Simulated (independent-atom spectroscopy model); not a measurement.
Calculated: angle-resolved photoelectron peak ratio of a uniform film on a substrate, with effective attenuation lengths from TPP-2M inelastic mean free paths (nominal band gaps) corrected for elastic scattering by the single-scattering albedo, Dirac-Hartree-Slater cross sections, magic-angle geometry in the dipole approximation. Angles are from the surface normal. Film Al (2.42 g/cm³) on Si (2.33 g/cm³), photon energy 5414.7 eV, peaks Al 1s (film) and Si 1s (substrate).

Attenuation lengths: 7.01 nm for the film peak in the film, 6.56 nm for the substrate peak in the film and 6.42 nm in the substrate.

Problem. The model is R = R∞·[1 − exp(−d/(L_f cos θ))]/exp(−d/(L_s cos θ)), with L_f and L_s the lengths of the film and substrate peaks in the film, and R∞ = 0.8961 the ratio of the two bulk signals. How thick is the film?

```
emission angle (°)  film/substrate ratio
                 0                 0.493
                10                 0.503
                20                 0.533
                30                 0.593
                40                 0.697
                45                 0.777
                50                 0.887
                55                  1.05
```

Solution. d = 3.0 nm. At normal emission 1 − exp(−d/L_f) = 0.348 and exp(−d/L_s) = 0.633, which gives R ≈ 0.493.
